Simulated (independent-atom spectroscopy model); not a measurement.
## Microprobe k-ratios of MgV₅O₁₂

Material: MgV₅O₁₂, density 3.052 g/cm³ (from a DFT-relaxed cell). Simulated microprobe data: single-scattering Monte Carlo (8000 tracks, Dirac elastic cross sections, Joy-Luo stopping), k-ratios against notional pure-element standards, absorption on the way out, no fluorescence or Coster-Kronig feeding. H to Be give no line. Absorption of lines under 1 keV comes from tables that are poor there, so their k-ratios are uncertain by tens of per cent; lines near an edge of the matrix are ill-defined too.

Input settings:

```yaml
task: "epma"
elements: ["Mg", "V", "O"]
counts: [1, 5, 12]
density: 3.052   # g/cm^3
beam_energy: 20.0   # keV
take_off_angle: 52.5   # deg
```

Beam 20 keV at normal incidence, take-off angle 52.5°.

| line | mass share (%) | k-ratio | k / mass fraction | escaping fraction | mean depth (nm) |
| --- | --- | --- | --- | --- | --- |
| Mg Kα | 5.2 | 0.0248 | 0.48 | 0.38 | 1000 |
| V Kα | 54.1 | 0.490 | 0.91 | 0.97 | 870 |
| O Kα | 40.8 | 0.0821 | 0.20 | 0.10 | 1100 |

Run: 0.89 s of CPU time on 1 thread of Intel(R) Xeon(R) Processor @ 2.60GHz (shared host), peak memory 0.87 GiB. The time includes the standards where they had not yet been cached.
